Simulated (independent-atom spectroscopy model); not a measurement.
Electron backscattering and penetration of Li₃SbS₃

Material: Li₃SbS₃, density 2.905 g/cm³ (from a DFT-relaxed cell). Monte Carlo simulation with 6000 electron tracks, free-atom Dirac elastic cross sections and the Joy-Luo stopping power; no straggling, secondaries or channelling.

Beam tilt 0° from the normal.

```
beam (keV)  backscatter coefficient  mean exit energy / beam energy  depth holding 99 % of tracks (nm)  median deposition depth (nm)  radius holding 90 % of exits (nm)
        10                     0.28                            0.69                               1000                           320                                550
        15                     0.29                            0.68                               2000                           610                               1100
        50                     0.29                            0.68                              15000                          4600                               8400
```

Run: 2.3 s of CPU time on 1 thread of Intel(R) Xeon(R) Processor @ 2.60GHz (shared host), peak memory 0.87 GiB.
